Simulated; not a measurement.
Mg:
```cif
data_Mg7
_chemical_formula_sum 'Mg7'
_space_group_name_H-M_alt 'P6/mmm'
_space_group_IT_number 191
_space_group_name_Hall '-P 6 2'
_cell_length_a 5.75135
_cell_length_b 5.75135
_cell_length_c 5.68227
_cell_angle_alpha 90.000
_cell_angle_beta 90.000
_cell_angle_gamma 120.000
loop_
_atom_site_label
_atom_site_type_symbol
_atom_site_symmetry_multiplicity
_atom_site_Wyckoff_symbol
_atom_site_fract_x
_atom_site_fract_y
_atom_site_fract_z
_atom_site_occupancy
Mg1 Mg 2 e 0.00000 0.00000 0.25408 1
Mg2 Mg 2 d 0.33333 0.66667 0.50000 1
Mg3 Mg 3 f 0.00000 0.50000 0.00000 1
```

Relaxed at zero pressure with the unnamed program at the PBEsol level (PAW).

Task: The volume is lowered by 9 % and shape and atoms relax at that volume. What pressure results, and how do the axes share the change?

Result: 4.0 GPa; a -3.1 %, b -3.1 %, c -3.0 %; the energy rises by 24 meV/atom.

Task: Give the new structure.

Result: 
Space group P6/mmm (No. 191); a = b = 5.5713 Å, c = 5.5106 Å, α = β = 90.00°, γ = 120.00°

```json
[
 {"atom": "Mg", "site": "2e", "symmetry": "6mm", "x": "0.0000", "y": "0.0000", "z": "0.2550"},
 {"atom": "Mg", "site": "2d", "symmetry": "-6m2", "x": "0.3333", "y": "0.6667", "z": "0.5000"},
 {"atom": "Mg", "site": "3f", "symmetry": "mmm", "x": "0.0000", "y": "0.5000", "z": "0.0000"}
]
```

The phase is kept; no other phase was compared at this pressure.

The start of the workflow was typed in or built on a structure type; the Crystallography Open Database copy checked does not list it. It is not the phase usual at ambient conditions (space group No. 194). The PBEsol relaxation kept the symmetry of its start; of distortions, only those at the zone centre were tested. Axis ratios of metals converge slowly with the k-mesh, so a and c are less sure than the volume.

Potentials: the earlier of the program's two PAW sets. The files were generated under PBE; for other functionals the program regenerates the frozen cores, and for LDA and PBEsol the local potential too.
